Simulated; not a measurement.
Input:

Input:
```yaml
crystal:
  lattice:
    - [7.5796492517, 0.0, 0.0]
    - [-3.7898246259, 6.5641688038, 0.0]
    - [0.0, 0.0, 4.6342074064]
  atoms:
    - { symbol: La, position: [0.0, 0.5764843477, 0.0] }
    - { symbol: La, position: [0.5764843477, 0.0, 0.0] }
    - { symbol: La, position: [0.4235156523, 0.4235156523, 0.0] }
    - { symbol: Mg, position: [0.0, 0.241166642, 0.5] }
    - { symbol: Mg, position: [0.241166642, 0.0, 0.5] }
    - { symbol: Mg, position: [0.758833358, 0.758833358, 0.5] }
    - { symbol: Ga, position: [0.3333333333, 0.6666666667, 0.5] }
    - { symbol: Ga, position: [0.6666666667, 0.3333333333, 0.5] }
    - { symbol: Ga, position: [0.0, 0.0, 0.0] }
kpoints:
  mp_grid: { grid: [6, 6, 9] }
hamiltonian:
  xc: r2scan
  pseudopotentials: { kind: paw }
scf:
  occupations: { method: gaussian, width: 0.1 }
relax:
  f_tol: 0.01
  max_steps: 60
  cell: { stress_tol: 0.008 }
output: { eigenvalues: true }
```

Output (shortened):

```
Pseudopotential: La, paw, valence charge 11
Pseudopotential: Mg, paw, valence charge 10
Pseudopotential: Ga, paw, valence charge 13
Functional definition: r2SCAN
Crystal: 9 atoms, lattice volume = 230.571 Å³
Basis set: ecut = 500 eV, 5891 PW (Γ), exchange–correlation on 240×240×144 points (64 copies of the dense FFT grid, shifted against one another)
Bands: 62, of which v1, the nominal top of the filled ones, is band 51 counted from 1 (50 counted from 0)
Symmetry: 12 space group operations
Space group: P-62m (ITA 189), of the structure as read, at distance tolerance 6.1e-5 Å
k-points: 35 of 324 (time reversal used)
SCF iter   1: F=—  HF=-35948.874570 eV  |F-HF|=—  |Δ(HF+E_count)|=         —  Δρ=9.11e-3  dr2=3.38e-1  dr2_τ=1.31e-2  ethr=1.77e-3  ⟨swp⟩=9.2  Hψ=9404  notcnv=0
preconditioner: auto → Kerker (q_TF=auto, 2.382 Å⁻¹)
SCF iter   2: F=—  HF=-35949.015255 eV  |F-HF|=—  |Δ(HF+E_count)|=   1.41e-1  Δρ=4.55e-3  dr2=1.10e-1  dr2_τ=1.30e-3  ethr=3.32e-4  ⟨swp⟩=3.3  Hψ=4284  notcnv=0  defer=172
SCF iter   3: F=—  HF=-35948.995702 eV  |F-HF|=—  |Δ(HF+E_count)|=   1.96e-2  Δρ=2.31e-3  dr2=2.42e-2  dr2_τ=3.46e-4  ethr=1.08e-4  ⟨swp⟩=3.1  Hψ=3372  notcnv=0  defer=172
SCF iter   4: F=—  HF=-35948.990723 eV  |F-HF|=—  |Δ(HF+E_count)|=   4.98e-3  Δρ=6.41e-4  dr2=1.63e-3  dr2_τ=3.63e-5  ethr=2.37e-5  ⟨swp⟩=2.3  Hψ=3192  notcnv=0  defer=172
SCF iter   5: F=—  HF=-35948.990761 eV  |F-HF|=—  |Δ(HF+E_count)|=   3.74e-5  Δρ=2.19e-4  dr2=2.26e-4  dr2_τ=3.67e-6  ethr=1.60e-6  ⟨swp⟩=2.0  Hψ=3502  notcnv=0  defer=174
SCF iter   6: F=—  HF=-35948.990812 eV  |F-HF|=—  |Δ(HF+E_count)|=   5.08e-5  Δρ=7.08e-5  dr2=2.07e-5  dr2_τ=2.44e-7  ethr=2.22e-7  ⟨swp⟩=2.0  Hψ=3256  notcnv=0  defer=174
SCF iter   7: F=—  HF=-35948.990928 eV  |F-HF|=—  |Δ(HF+E_count)|=   1.17e-4  Δρ=2.67e-5  dr2=2.75e-6  dr2_τ=1.20e-8  ethr=2.03e-8  ⟨swp⟩=2.0  Hψ=3532  notcnv=0  defer=174
SCF iter   8: F=—  HF=-35948.990930 eV  |F-HF|=—  |Δ(HF+E_count)|=   1.53e-6  Δρ=1.77e-5  dr2=7.17e-7  dr2_τ=7.72e-9  ethr=2.69e-9  ⟨swp⟩=2.0  Hψ=3260  notcnv=0  defer=174
SCF iter  10: F=-35948.990929 eV  HF=-35948.990929 eV  |F-HF|=8.41e-9  |Δ(HF+E_count)|=  9.75e-10  Δρ=2.58e-6  dr2=1.98e-8  dr2_τ=1.08e-10  ethr=9.80e-11  ⟨swp⟩=17.0  Hψ=10988  notcnv=0
SCF 1 converged in 10 iterations: F = -35948.990929 eV  dr2 = 1.98e-8
relax step   1: F+E_penalty+E_count = -35948.99092938 eV  Δ(F+E_penalty+E_count) = +0.000e0 eV  max|allowed force component| = 5.911e-3 eV/Å  Δτ_max = 0.0000 Å  P = -0.005 GPa  Ω = 230.571 Å³  (10 SCF iters, dr2 threshold 1.00e-7 eV, accepted)
Crystal: 9 atoms, lattice volume = 230.557 Å³
iter 1 solved again at ethr=1.33e-7 eV; its pass at ethr=3.10e-3 eV (dr2=1.36e-4 eV) is discarded
SCF iter   1: F=—  HF=-35948.990573 eV  |F-HF|=—  |Δ(HF+E_count)|=         —  Δρ=1.50e-4  dr2=1.27e-4  dr2_τ=1.06e-4  ethr=1.33e-7  ⟨swp⟩=3.3  Hψ=11594  notcnv=0
preconditioner: auto → Kerker (q_TF=auto, 2.382 Å⁻¹)
SCF iter   2: F=—  HF=-35948.991011 eV  |F-HF|=—  |Δ(HF+E_count)|=   4.38e-4  Δρ=8.68e-5  dr2=5.05e-5  dr2_τ=3.84e-7  ethr=1.25e-7  ⟨swp⟩=2.0  Hψ=3538  notcnv=0
SCF iter   3: F=—  HF=-35948.991000 eV  |F-HF|=—  |Δ(HF+E_count)|=   1.04e-5  Δρ=2.29e-5  dr2=4.30e-6  dr2_τ=8.46e-8  ethr=4.95e-8  ⟨swp⟩=2.0  Hψ=2531  notcnv=0
SCF iter   4: F=—  HF=-35948.991105 eV  |F-HF|=—  |Δ(HF+E_count)|=   1.05e-4  Δρ=1.16e-5  dr2=4.33e-7  dr2_τ=1.38e-8  ethr=4.21e-9  ⟨swp⟩=2.0  Hψ=3546  notcnv=0
SCF iter   5: F=—  HF=-35948.991105 eV  |F-HF|=—  |Δ(HF+E_count)|=   1.73e-8  Δρ=7.56e-6  dr2=1.73e-7  dr2_τ=4.23e-9  ethr=4.24e-10  ⟨swp⟩=2.0  Hψ=3005  notcnv=0
SCF iter   6: F=-35948.991105 eV  HF=-35948.991105 eV  |F-HF|=1.34e-9  |Δ(HF+E_count)|=   5.46e-8  Δρ=1.86e-6  dr2=1.61e-8  dr2_τ=1.51e-10  ethr=1.95e-11  ⟨swp⟩=7.3  Hψ=11384  notcnv=0
SCF 2 converged in 6 iterations: F = -35948.991105 eV  dr2 = 1.61e-8
relax step   2: F+E_penalty+E_count = -35948.99110508 eV  Δ(F+E_penalty+E_count) = -1.757e-4 eV  max|allowed force component| = 6.325e-3 eV/Å  Δτ_max = 0.0026 Å  P = +0.008 GPa  Ω = 230.557 Å³  energy of the carried Pulay correction = +3.474e-6 eV  (6 SCF …
Crystal: 9 atoms, lattice volume = 230.612 Å³
iter 1 solved again at ethr=1.08e-8 eV; its pass at ethr=3.10e-3 eV (dr2=1.10e-5 eV) is discarded
SCF iter   1: F=—  HF=-35948.990943 eV  |F-HF|=—  |Δ(HF+E_count)|=         —  Δρ=3.88e-5  dr2=1.09e-5  dr2_τ=2.99e-5  ethr=1.08e-8  ⟨swp⟩=3.1  Hψ=11705  notcnv=0
preconditioner: auto → Kerker (q_TF=auto, 2.381 Å⁻¹)
SCF iter   2: F=—  HF=-35948.991001 eV  |F-HF|=—  |Δ(HF+E_count)|=   5.84e-5  Δρ=2.52e-5  dr2=4.78e-6  dr2_τ=2.20e-8  ethr=1.07e-8  ⟨swp⟩=2.0  Hψ=3960  notcnv=0
SCF iter   3: F=—  HF=-35948.991107 eV  |F-HF|=—  |Δ(HF+E_count)|=   1.06e-4  Δρ=7.67e-6  dr2=2.78e-7  dr2_τ=7.35e-9  ethr=4.69e-9  ⟨swp⟩=2.0  Hψ=2583  notcnv=0
SCF iter   4: F=—  HF=-35948.991107 eV  |F-HF|=—  |Δ(HF+E_count)|=   2.84e-8  Δρ=5.05e-6  dr2=5.46e-8  dr2_τ=9.98e-10  ethr=2.73e-10  ⟨swp⟩=2.0  Hψ=3124  notcnv=0
SCF iter   5: F=—  HF=-35948.991107 eV  |F-HF|=—  |Δ(HF+E_count)|=   4.43e-9  Δρ=2.72e-6  dr2=1.85e-8  dr2_τ=2.92e-10  ethr=5.35e-11  ⟨swp⟩=2.0  Hψ=3512  notcnv=0
SCF iter   6: F=—  HF=-35948.991107 eV  |F-HF|=—  |Δ(HF+E_count)|=  3.35e-10  Δρ=7.57e-7  dr2=2.36e-9  dr2_τ=2.56e-11  ethr=1.81e-11  ⟨swp⟩=2.0  Hψ=3144  notcnv=0
SCF iter   7: F=-35948.991107 eV  HF=-35948.991107 eV  |F-HF|=7.28e-12  |Δ(HF+E_count)|=  6.26e-10  Δρ=2.40e-7  dr2=2.21e-10  dr2_τ=4.20e-12  ethr=1.00e-12  ⟨swp⟩=3.3  Hψ=8676  notcnv=0
SCF 3 converged in 7 iterations: F = -35948.991107 eV  dr2 = 2.21e-10
relax step   3: F+E_penalty+E_count = -35948.99110710 eV  Δ(F+E_penalty+E_count) = -2.026e-6 eV  max|allowed force component| = 9.702e-4 eV/Å  Δτ_max = 0.0014 Å  P = -0.005 GPa  Ω = 230.612 Å³  energy of the carried Pulay correction = -1.024e-5 eV  (7 SCF …
Crystal: 9 atoms, lattice volume = 230.612 Å³
iter 1 solved again at ethr=5.04e-6 eV; its pass at ethr=3.10e-3 eV (dr2=5.14e-3 eV) is discarded
SCF iter   1: F=—  HF=-35948.990981 eV  |F-HF|=—  |Δ(HF+E_count)|=         —  Δρ=2.23e-5  dr2=4.09e-8  dr2_τ=1.04e-8  ethr=5.04e-6  ⟨swp⟩=2.9  Hψ=13288  notcnv=0
preconditioner: auto → Kerker (q_TF=auto, 2.381 Å⁻¹)
SCF iter   2: F=—  HF=-35948.991115 eV  |F-HF|=—  |Δ(HF+E_count)|=   1.33e-4  Δρ=1.13e-5  dr2=1.03e-8  dr2_τ=5.82e-8  ethr=4.01e-11  ⟨swp⟩=4.0  Hψ=7098  notcnv=0
SCF iter   3: F=—  HF=-35948.991118 eV  |F-HF|=—  |Δ(HF+E_count)|=   3.32e-6  Δρ=5.43e-6  dr2=2.66e-9  dr2_τ=1.29e-8  ethr=1.01e-11  ⟨swp⟩=2.0  Hψ=3438  notcnv=0
SCF iter   4: F=—  HF=-35948.991119 eV  |F-HF|=—  |Δ(HF+E_count)|=   9.99e-7  Δρ=3.29e-7  dr2=2.54e-10  dr2_τ=1.64e-11  ethr=2.60e-12  ⟨swp⟩=2.0  Hψ=3867  notcnv=0
SCF iter   5: F=—  HF=-35948.991119 eV  |F-HF|=—  |Δ(HF+E_count)|=  7.64e-10  Δρ=1.35e-7  dr2=7.22e-11  dr2_τ=4.10e-12  ethr=1.00e-12  ⟨swp⟩=2.0  Hψ=2731  notcnv=0
SCF iter   6: F=—  HF=-35948.991119 eV  |F-HF|=—  |Δ(HF+E_count)|=  5.82e-11  Δρ=5.65e-8  dr2=1.48e-11  dr2_τ=1.11e-12  ethr=1.00e-12  ⟨swp⟩=1.0  Hψ=2170  notcnv=0
SCF iter   7: F=-35948.991119 eV  HF=-35948.991119 eV  |F-HF|=2.91e-11  |Δ(HF+E_count)|=  1.46e-11  Δρ=2.15e-8  dr2=1.12e-12  dr2_τ=1.23e-13  ethr=1.00e-12  ⟨swp⟩=9.9  Hψ=11191  notcnv=0
SCF 4 converged in 7 iterations: F = -35948.991119 eV  dr2 = 1.12e-12
relax step   4: F+E_penalty+E_count = -35948.99111885 eV  Δ(F+E_penalty+E_count) = -1.174e-5 eV  max|allowed force component| = 9.677e-4 eV/Å  Δτ_max = 0.0000 Å  P = -0.005 GPa  Ω = 230.612 Å³  stress off target by 7.27e-3 GPa  SCF on the basis re-selected at …
basis re-selected at this cell: Δ(F+E_penalty+E_count) = -1.174e-5 eV, ΔP = +0.000 GPa vs the last step
the relaxation is at rest under the 12 symmetry operations that the run kept from its start: a minimum is not shown …
SCF converged after 7 iterations
Free energy (F): -35948.991119 eV
Harris-Foulkes:  -35948.991119 eV  (|F-HF|=2.91e-11)
Internal energy: -35948.982326 eV  (E = F + TS)
E sigma→0 (E₀):  -35948.986722 eV
Entropy (-TS):   -0.008793 eV (-0.977 meV/atom)
Fermi energy:    9.299010 eV
--- Per-component energies (eV) ---
  E_band       = -1332.224936
  E_kinetic    = 1143.912253
  E_local      = -11911.148718  (includes V_loc(G=0)·N_el)
  E_nonlocal   = 1837.854386
  E_hartree    = 4951.998352
  E_xc         = -664.546842
  E_vxc        = -777.625250  (∫ρ·V_xc dr)
  E_paw        = -23200.282033  (= ΣΔE_a)
  E_vpaw       = -1571.276610  (= ΣTr[D̂ρ^β])
  E_aug_tail   = -0.000134  (compensation charges beyond the density's cutoff)
  E_vtau       = 42.062430  (kinetic-family band-sum trace: ∫τ·v_τ [+ j·A + Jᵃ·Aᵃ] dr)
  E_ewald      = -8104.937292
  E_core_change = -1.832297  (= ΣΔE_core)
  E_smearing   = -0.008793  (= −TS)
  E_closure    = 0.000000  (closes the sum)
  Σ components = -35948.991119   (vs F -35948.991119, Δ=0.00e0)
  [band-id]    e_kinetic+e_local+e_nonlocal+2·e_hartree+e_vxc+e_vpaw+e_augmentation_tail+e_vtau = -1332.224939   (vs E_band -1332.224936, Δ=-3.11e-6)
--- Forces (eV/Å), atoms counted from 1 ---
  atom   1  La     0.00048384    -0.00083803     0.00000000
  atom   2  La    -0.00096768     0.00000000     0.00000000
  atom   3  La     0.00048384     0.00083803     0.00000000
  atom   4  Mg    -0.00004495     0.00007786     0.00000000
  atom   5  Mg     0.00008990     0.00000000     0.00000000
  atom   6  Mg    -0.00004495    -0.00007786     0.00000000
  atom   7  Ga     0.00000000     0.00000000     0.00000000
  atom   8  Ga     0.00000000     0.00000000     0.00000000
  atom   9  Ga     0.00000000     0.00000000     0.00000000
  max |Σ_I F_I| component: 3.70e-17 eV/Å
--- Stress (GPa, compression-positive) ---
       -0.003656       0.000000       0.000000
        0.000000      -0.003656       0.000000
        0.000000       0.000000      -0.007270
  P = ⅓ Tr σ = -0.0049 GPa (-0.049 kbar)
--- Band table (eV; the first three rows and the last of 35) ---
  k-point 0: bands = ["-69.4335", "-69.4327", "-69.4327", "-34.5421", "-34.5387", "-34.5372", "-34.5372", "-34.5320", "-34.5320", "-34.5227", "-34.5227", "-34.5194", "-24.6601", "-24.5977", "-24.5977", "-8.2999", "-8.1724", "-8.1724", "-7.9288", "-7.9208", …
  k-point 1: bands = ["-69.4335", "-69.4326", "-69.4326", "-34.5421", "-34.5387", "-34.5372", "-34.5372", "-34.5320", "-34.5320", "-34.5227", "-34.5227", "-34.5194", "-24.6593", "-24.5970", "-24.5970", "-8.2935", "-8.1706", "-8.1706", "-7.9523", "-7.9184", …
  k-point 2: bands = ["-69.4335", "-69.4327", "-69.4327", "-34.5421", "-34.5388", "-34.5373", "-34.5373", "-34.5320", "-34.5320", "-34.5227", "-34.5227", "-34.5194", "-24.6574", "-24.5955", "-24.5955", "-8.2772", "-8.1659", "-8.1659", "-8.0094", "-7.9139", …
  k-point 34: bands = ["-69.4335", "-69.4326", "-69.4326", "-34.5421", "-34.5389", "-34.5374", "-34.5374", "-34.5320", "-34.5320", "-34.5227", "-34.5227", "-34.5194", "-24.6231", "-24.6231", "-24.5929", "-8.1227", "-8.1227", "-8.1151", "-8.0339", "-8.0339", …
--- Relaxed structure (3 steps of the walk, 3 accepted, 1 SCFs on fresh bases) ---
  F+E_penalty+E_count = -35948.99111885 eV   max|allowed force component| = 9.677e-4 eV/Å   (the final SCF, on the basis selected at the relaxed cell)
  cell:  # Å, volume = 230.6121 Å³
    - [7.586604581628814, 2.8893981595237473e-11, 0.0]
    - [-3.79330229083943, 6.570192296143519, 0.0]
    - [0.0, 0.0, 4.626542093674253]
  atoms:
    - { symbol: La, position: [-1.1102230246251565e-16, 0.5767904004402193, 0.0] }
    - { symbol: La, position: [0.5767904004402193, 0.0, 0.0] }
    - { symbol: La, position: [0.42320959955978077, 0.4232095995597808, 0.0] }
    - { symbol: Mg, position: [-4.163336342344337e-17, 0.24095237249140922, 0.5] }
    - { symbol: Mg, position: [0.24095237249140924, 0.0, 0.5] }
    - { symbol: Mg, position: [0.7590476275085909, 0.7590476275085911, 0.5] }
    - { symbol: Ga, position: [0.33333333333333337, 0.6666666666666669, 0.5] }
    - { symbol: Ga, position: [0.6666666666666669, 0.3333333333333333, 0.5] }
    - { symbol: Ga, position: [0.0, 0.0, 0.0] }
```

Cost: around 6 core-minutes (rough) on shared cores.

The workflow started from a Materials Project entry (that database holds measured and hypothetical structures alike); the Crystallography Open Database files this formula in space group No. 189, but the cells were not matched. Its standing as an ambient phase is unchecked. The cell was relaxed with r²SCAN under the symmetry of its start; its stability against distortions is not shown here. Scalar-relativistic: spin–orbit coupling is off unless named, which matters more the heavier the elements.

Potentials: the later of the program's two PAW sets.

The program is a plane-wave DFT code.
